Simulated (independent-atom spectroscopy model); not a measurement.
**Th₇S₁₂: calculated X-ray and electron spectroscopy data**

Density 7.725 g/cm³ (from a DFT-relaxed cell); formula mass 2010 g/mol; mass fractions Th 80.8 %, S 19.2 %.

**Photon attenuation.** Computed as the mass-weighted sum of elemental attenuation coefficients from the Elam tables.

| hν (keV) | μ/ρ (cm²/g) | half-value layer (mm) | photo (%) | coherent (%) | incoherent (%) |
| --- | --- | --- | --- | --- | --- |
| 1.65 | 2221 | 0.000404 | 99.5 | 0.5 | 0.0 |
| 2.52 | 1229 | 0.000730 | 99.2 | 0.8 | 0.0 |
| 17.48 | 79.46 | 0.0113 | 96.7 | 3.2 | 0.1 |
| 30 | 31.87 | 0.0282 | 95.7 | 4.0 | 0.3 |
| 100 | 1.518 | 0.591 | 79.9 | 13.2 | 6.9 |
| 122.1 | 3.342 | 0.268 | 92.7 | 4.3 | 3.1 |
| 150 | 2.027 | 0.443 | 90.2 | 4.9 | 4.9 |
| 218 | 0.8385 | 1.07 | 83.0 | 6.1 | 10.9 |
| 300 | 0.4202 | 2.14 | 73.3 | 6.8 | 19.9 |
| 356 | 0.3010 | 2.98 | 66.8 | 6.9 | 26.3 |

**X-ray optical constants.** With n = 1 − δ + iβ, δ and β are computed by summing Henke factors over the formula unit; they are rough near edges. The attenuation length counts photoabsorption alone, and no critical angle is given where β exceeds 0.3 δ.

| hν (eV) | δ | β | attenuation length (μm) | critical angle (°) |
| --- | --- | --- | --- | --- |
| 392.4 | 2.990e-03 | 1.568e-03 | 0.160 | – |
| 2293.2 | 1.914e-04 | 3.932e-05 | 1.09 | 1.12 |
| 2984.3 | 1.113e-04 | 2.246e-05 | 1.47 | 0.855 |
| 3100 | 1.009e-04 | 1.971e-05 | 1.61 | 0.814 |
| 3130 | 9.823e-05 | 1.907e-05 | 1.65 | 0.803 |
| 5414.7 | 4.206e-05 | 9.866e-06 | 1.85 | 0.525 |
| 8047.8 | 1.978e-05 | 2.435e-06 | 5.03 | 0.360 |
| 11900 | 8.971e-06 | 5.912e-07 | 14.0 | 0.243 |
| 13200 | 7.241e-06 | 4.048e-07 | 18.5 | 0.218 |

The total electron density is 1.90 per Å³.
